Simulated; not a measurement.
Input:

Input:
```yaml
crystal:
  lattice:
    - [5.5950591722, 0.0, 0.0]
    - [0.0, 6.4491894965, 0.0]
    - [0.0, 0.0, 29.0]
  periodic: [true, true, false]
  atoms:
    - { symbol: As, position: [0.5, 0.6483155687, 0.5269236712] }
    - { symbol: As, position: [0.5, 0.3516844313, 0.4730763288] }
    - { symbol: As, position: [0.2253918847, 0.8453181983, 0.4754967389] }
    - { symbol: As, position: [0.2253918847, 0.1546818017, 0.5245032611] }
    - { symbol: As, position: [0.7746081153, 0.8453181983, 0.4754967389] }
    - { symbol: As, position: [0.7746081153, 0.1546818017, 0.5245032611] }
kpoints:
  mp_grid: { grid: [6, 6, 1] }
hamiltonian:
  xc: r2scan
  dispersion: d4
  pseudopotentials: { kind: paw }
scf:
  occupations: { method: gaussian, width: 0.01 }
relax:
  f_tol: 0.002
  max_steps: 80
  cell: { stress_2d_tol: 0.01 }
output:
  eigenvalues: true
```

Output (shortened):

```
Relaxation: its limit of steps is 80 (relax.max_steps)
Pseudopotentials: kind: paw
Pseudopotential: As, paw, valence charge 15
Functional definition: r2SCAN
Crystal: 6 atoms, lattice volume = 1046.424 Å³
Basis set: ecut = 500 eV, 26635 PW (Γ), exchange–correlation on 180×192×864 points (64 copies of the dense FFT grid, shifted against one another)
Bands: 54, of which v1, the nominal top of the filled ones, is band 45 counted from 1 (44 counted from 0)
Symmetry: 4 space group operations
Space group: P2/m (ITA 10), of the structure as read, at distance tolerance 1.0e-4 Å
k-points: 16 of 36
PAW frozen core: As, regenerated for the run's functional
Initial wavefunctions: pseudopotential atomic-orbital guess
Eigensolver: davidson
Functional: x = r2scan, c = r2scan; τ floored in thin density (d = 2e-4 eV/Å³)
all-band conjugate gradients solve this SCF's bands
SCF 1 converged in 7 iterations: F = -29186.434039 eV  dr2 = 9.99e-8
relax step   1: F+E_penalty+E_count = -29186.43403942 eV  Δ(F+E_penalty+E_count) = +0.000e0 eV  max|allowed force component| = 1.558e-1 eV/Å  Δτ_max = 0.0000 Å  P = -0.071 N/m  Ω = 1046.424 Å³  fix = [c, alpha, beta]  reactions: c +0.000 N/m; alpha +0.000 …
density extrapolation: transplant  |δρ|_rms = 1.001e-2 e/Å³  SAD shift = 3.784e-2 e/Å³
Crystal: 6 atoms, lattice volume = 1040.556 Å³
Basis set: ecut = 500 eV, 26467 PW (Γ), exchange–correlation on 180×192×864 points (64 copies of the dense FFT grid, shifted against one another)
Initial density: handed on by an earlier stage of this run
Initial wavefunctions: those handed on with the density
SCF 2 converged in 5 iterations: F = -29186.441678 eV  dr2 = 3.46e-7
relax step   2: F+E_penalty+E_count = -29186.44167805 eV  Δ(F+E_penalty+E_count) = -7.639e-3 eV  max|allowed force component| = 6.129e-2 eV/Å  Δτ_max = 0.0212 Å  P = +0.004 N/m  Ω = 1040.556 Å³  energy of the carried Pulay correction = +8.828e-5 eV  fix = [c, …
density extrapolation: transplant  |δρ|_rms = 9.979e-3 e/Å³  SAD shift = 9.214e-3 e/Å³
Crystal: 6 atoms, lattice volume = 1041.666 Å³
Basis set: ecut = 500 eV, 26487 PW (Γ), exchange–correlation on 180×192×864 points (64 copies of the dense FFT grid, shifted against one another)
SCF 3 converged in 5 iterations: F = -29186.442566 eV  dr2 = 2.56e-8
relax step   3: F+E_penalty+E_count = -29186.44256587 eV  Δ(F+E_penalty+E_count) = -8.878e-4 eV  max|allowed force component| = 4.567e-2 eV/Å  Δτ_max = 0.0043 Å  P = +0.017 N/m  Ω = 1041.666 Å³  energy of the carried Pulay correction = +7.154e-5 eV  fix = [c, …
density extrapolation: transplant  |δρ|_rms = 9.994e-3 e/Å³  SAD shift = 2.630e-3 e/Å³
Crystal: 6 atoms, lattice volume = 1041.684 Å³
Basis set: ecut = 500 eV, 26471 PW (Γ), exchange–correlation on 180×192×864 points (64 copies of the dense FFT grid, shifted against one another)
SCF 4 converged in 4 iterations: F = -29186.442762 eV  dr2 = 9.05e-8
relax step   4: F+E_penalty+E_count = -29186.44276248 eV  Δ(F+E_penalty+E_count) = -1.966e-4 eV  max|allowed force component| = 6.052e-3 eV/Å  Δτ_max = 0.0017 Å  P = +0.005 N/m  Ω = 1041.684 Å³  energy of the carried Pulay correction = +7.128e-5 eV  fix = [c, …
density extrapolation: transplant  |δρ|_rms = 9.988e-3 e/Å³  SAD shift = 1.596e-3 e/Å³
Crystal: 6 atoms, lattice volume = 1042.440 Å³
SCF 5 converged in 5 iterations: F = -29186.442739 eV  dr2 = 1.75e-9
relax step   5: F+E_penalty+E_count = -29186.44273920 eV  Δ(F+E_penalty+E_count) = +2.328e-5 eV  max|allowed force component| = 1.006e-2 eV/Å  Δτ_max = 0.0007 Å  P = -0.012 N/m  Ω = 1042.440 Å³  energy of the carried Pulay correction = +5.989e-5 eV  fix = [c, …
density extrapolation: transplant  |δρ|_rms = 9.986e-3 e/Å³  SAD shift = 1.521e-3 e/Å³
Crystal: 6 atoms, lattice volume = 1041.857 Å³
SCF 6 converged in 8 iterations: F = -29186.442774 eV  dr2 = 7.40e-13
relax step   6: F+E_penalty+E_count = -29186.44277373 eV  Δ(F+E_penalty+E_count) = -1.125e-5 eV  max|allowed force component| = 3.435e-4 eV/Å  Δτ_max = 0.0004 Å  P = +0.000 N/m  Ω = 1041.857 Å³  energy of the carried Pulay correction = +6.867e-5 eV  fix = [c, …
Crystal: 6 atoms, lattice volume = 1041.857 Å³
Initial wavefunctions: pseudopotential atomic-orbital guess (no wavefunctions were taken with the density)
SCF 7 converged in 7 iterations: F = -29186.442700 eV  dr2 = 1.53e-13
relax step   7: F+E_penalty+E_count = -29186.44270042 eV  Δ(F+E_penalty+E_count) = +7.331e-5 eV  max|allowed force component| = 3.361e-4 eV/Å  Δτ_max = 0.0000 Å  P = +0.000 N/m  Ω = 1041.857 Å³  fix = [c, alpha, beta]  reactions: c +0.000 N/m; alpha +0.000 …
SCF converged after 7 iterations
Free energy (F): -29186.442700 eV
Harris-Foulkes:  -29186.442700 eV  (|F-HF|=3.09e-10)
Internal energy: -29186.442700 eV  (E = F + TS)
E sigma→0 (E₀):  -29186.442700 eV
Fermi energy:    -5.004763 eV
--- Per-component energies (eV) ---
  E_band       = -2810.953320
  E_kinetic    = 612.438856
  E_local      = -139247.203027  (includes V_loc(G=0)·N_el)
  E_nonlocal   = -4021.462311
  E_hartree    = 69497.199561
  E_xc         = -442.241482
  E_vxc        = -504.069037  (∫ρ·V_xc dr)
  E_paw        = -11082.304254  (= ΣΔE_a)
  E_vpaw       = 1326.896771  (= ΣTr[D̂ρ^β])
  E_aug_tail   = -0.000037  (compensation charges beyond the density's cutoff)
  E_vtau       = 28.046316  (kinetic-family band-sum trace: ∫τ·v_τ [+ j·A + Jᵃ·Aᵃ] dr)
  E_ewald      = 55506.263948
  E_disp       = -0.389507  (pairwise vdW)
  E_core_change = -8.744447  (= ΣΔE_core)
  E_smearing   =  0.000000  (= −TS)
  E_closure    =  0.000000  (closes the sum)
  Σ components = -29186.442700   (vs F -29186.442700, Δ=0.00e0)
--- Forces (eV/Å), atoms counted from 1 ---
  atom   1  As     0.00000000     0.00026356    -0.00020309
  atom   2  As     0.00000000    -0.00026356     0.00020309
  atom   3  As    -0.00004645     0.00033614    -0.00009497
  atom   4  As    -0.00004645    -0.00033614     0.00009497
  atom   5  As     0.00004645     0.00033614    -0.00009497
  atom   6  As     0.00004645    -0.00033614     0.00009497
  max |Σ_I F_I| component: 4.34e-19 eV/Å
--- 2D stress c σ (N/m, compression-positive) ---
       -0.001032       0.000000       0.000000
        0.000000       0.001185       0.000000
        0.000000       0.000000       0.000000
  P = ½ c Tr σ = 0.0001 N/m
  The stress holds the Pulay correction. Without it, at fixed plane waves: P = -0.0069 N/m
  The stress includes an estimate of the error left by incomplete SCF convergence (largest component  0.0000 N/m …
--- Band table (eV; the first three rows and the last of 16) ---
  k-point 0: bands = ["-41.4978", "-41.4562", "-41.4520", "-41.4502", "-41.4361", "-41.4224", "-41.4192", "-41.3984", "-41.3908", "-41.3888", "-41.3881", "-41.3716", "-41.3637", "-41.3595", "-41.3566", "-41.3498", "-41.3408", "-41.3392", "-41.3353", …
  k-point 1: bands = ["-41.4973", "-41.4570", "-41.4521", "-41.4490", "-41.4358", "-41.4295", "-41.4118", "-41.3981", "-41.3923", "-41.3889", "-41.3854", "-41.3733", "-41.3695", "-41.3571", "-41.3571", "-41.3469", "-41.3431", "-41.3368", "-41.3353", …
  k-point 2: bands = ["-41.4962", "-41.4583", "-41.4523", "-41.4466", "-41.4367", "-41.4353", "-41.4033", "-41.3976", "-41.3937", "-41.3881", "-41.3823", "-41.3771", "-41.3765", "-41.3574", "-41.3571", "-41.3450", "-41.3412", "-41.3354", "-41.3340", …
  k-point 15: bands = ["-41.4804", "-41.4486", "-41.4480", "-41.4397", "-41.4393", "-41.4299", "-41.4120", "-41.4112", "-41.4020", "-41.3919", "-41.3821", "-41.3723", "-41.3572", "-41.3552", "-41.3549", "-41.3462", "-41.3432", "-41.3379", "-41.3357", …
  ° read free of the cell's end (the report's vacuum.weakly_bound_levels)
  band table: 54 of 54 bands, residual norms ≤ 1.0e-3 eV
--- Relaxed structure (6 steps of the walk, 5 accepted, 1 SCFs on fresh bases) ---
  F+E_penalty+E_count = -29186.44270042 eV   max|allowed force component| = 3.361e-4 eV/Å   (the final SCF, on the basis selected at the relaxed cell)
to start a new deck from the relaxed geometry:
  cell:  # Å, volume = 1041.8566 Å³
    - [5.5434430002433235, 0.0, 0.0]
    - [0.0, 6.4808263025391515, 2.904353243304231e-114]
    - [0.0, 1.305997352094129e-113, 29.0]
  atoms:
    - { symbol: As, position: [0.5, 0.6474358527362223, 0.5269722382390947] }
    - { symbol: As, position: [0.5, 0.3525641472637774, 0.4730277617609054] }
    - { symbol: As, position: [0.22903972977289946, 0.8462688638137976, 0.4752641923267956] }
    - { symbol: As, position: [0.22903972977289946, 0.1537311361862023, 0.5247358076732044] }
    - { symbol: As, position: [0.7709602702271005, 0.8462688638137976, 0.4752641923267956] }
    - { symbol: As, position: [0.7709602702271005, 0.1537311361862023, 0.5247358076732044] }
```

Cost: roughly 20 core-minutes on shared cores.

The layer was typed in or built on a layer type; whether it exists free-standing was not checked. The r²SCAN+D4 relaxation kept the symmetry of its start; whether a distortion lowers the energy is not shown. Spin–orbit coupling is left out wherever it is not named.

Potentials: the later of the program's two PAW sets.

The program is a plane-wave DFT code.
